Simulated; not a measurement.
Total density of states per atom from PBE in a plane-wave PAW code, in 0.25 eV bins, energy from the Fermi level:

(E (eV), states/eV/atom): (-7.85, 0.41); (-7.60, 0.57); (-7.35, 0.62); (-7.10, 0.52); (-6.85, 1.07); (-6.60, 1.47); (-6.35, 0.71); (-6.10, 0.82); (-5.85, 0.90); (-5.60, 0.73); (-5.35, 1.45); (-5.10, 1.41); (-4.85, 0.68); (-4.60, 0.38); (-4.35, 0.44); (-4.10, 0.55); (-3.85, 0.39); (-3.60, 0.33); (-3.35, 0.56); (-3.10, 0.35); (-2.85, 0.33); (-2.60, 0.39); (-2.35, 0.23); (-2.10, 0.16); (-1.85, 0.27); (-1.60, 0.53); (-1.35, 0.51); (-1.10, 0.48); (-0.85, 0.52); (-0.60, 0.32); (-0.35, 0.88); (-0.10, 0.73); (0.15, 0.51); (0.40, 0.58); (0.65, 0.68); (0.90, 0.90); (1.15, 1.07); (1.40, 0.70); (1.65, 0.75); (1.90, 0.65); (2.15, 0.58); (2.40, 1.06); (2.65, 0.31); (2.90, 0.45); (3.15, 0.70); (3.40, 0.58); (3.65, 0.76); (3.90, 0.26); (4.15, 0.12)

Pick the material that matches.
(A) W2CTe2, M2XT2 MXene (fcc sites)-type layer
(B) W2H2NO2, M2XT2 MXene (hcp sites)-type layer
(C) Ti2NTe2, M2XT2 MXene (fcc sites)-type layer
(D) Mo2Cl2N, M2XT2 MXene (fcc sites)-type layer

D, Mo2Cl2N, M2XT2 MXene (fcc sites)-type layer

Space group P-3m1 (M2XT2 MXene (fcc sites)-type). The layer was typed in or built on a layer type; whether it exists free-standing was not checked. The PBE relaxation kept the symmetry of its start. At this level this undistorted layer, five atomic planes thick, is dynamically unstable (imaginary phonons). The workflow began spin-polarised and lost its moments. Spin–orbit coupling is left out wherever it is not named.

Potentials: the later of the program's two PAW sets.
